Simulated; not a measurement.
A starting guess for HfO$_{2}$:

```yaml
crystal:
  lattice:
    - [5.13229, 0.00000, 0.00000]
    - [0.00000, 5.19318, 0.00000]
    - [-0.84987, 0.00000, 5.22990]
  atoms:
    - { symbol: Hf, position: [0.27540, 0.03950, 0.20830] }
    - { symbol: Hf, position: [0.72460, 0.53950, 0.29170] }
    - { symbol: Hf, position: [0.72460, 0.96050, 0.79170] }
    - { symbol: Hf, position: [0.27540, 0.46050, 0.70830] }
    - { symbol: O, position: [0.07000, 0.33170, 0.34470] }
    - { symbol: O, position: [0.93000, 0.83170, 0.15530] }
    - { symbol: O, position: [0.93000, 0.66830, 0.65530] }
    - { symbol: O, position: [0.07000, 0.16830, 0.84470] }
    - { symbol: O, position: [0.44960, 0.75690, 0.47920] }
    - { symbol: O, position: [0.55040, 0.25690, 0.02080] }
    - { symbol: O, position: [0.55040, 0.24310, 0.52080] }
    - { symbol: O, position: [0.44960, 0.74310, 0.97920] }
```

Q: What pressure and largest force component does plane-wave PAW r²SCAN find here?

A: -1.7 GPa and 0.09 eV/Å.

Q: Cell and atoms are relaxed under the start's symmetry. What changes?

A: The volume shrinks by 0.7 % and the energy changes by -1 meV/atom; space group P2_1/c. Structure at the end of this first relaxation, on a 5×5×5 k-mesh:
```yaml
crystal:
  lattice:
    - [5.11354, 0.00000, -0.01216]
    - [0.00000, 5.18089, 0.00000]
    - [-0.85916, 0.00000, 5.22651]
  atoms:
    - { symbol: Hf, position: [0.27624, 0.04174, 0.20820] }
    - { symbol: Hf, position: [0.72376, 0.54174, 0.29180] }
    - { symbol: Hf, position: [0.72376, 0.95826, 0.79180] }
    - { symbol: Hf, position: [0.27624, 0.45826, 0.70820] }
    - { symbol: O, position: [0.06982, 0.33333, 0.34427] }
    - { symbol: O, position: [0.93018, 0.83333, 0.15573] }
    - { symbol: O, position: [0.93018, 0.66667, 0.65573] }
    - { symbol: O, position: [0.06982, 0.16667, 0.84427] }
    - { symbol: O, position: [0.44794, 0.75761, 0.47856] }
    - { symbol: O, position: [0.55206, 0.25761, 0.02144] }
    - { symbol: O, position: [0.55206, 0.24239, 0.52144] }
    - { symbol: O, position: [0.44794, 0.74239, 0.97856] }
```

Symmetry was held in the r²SCAN relaxation. The run is not spin-polarised. Spin–orbit coupling is left out wherever it is not named.

Potentials: the later of the program's two PAW sets.
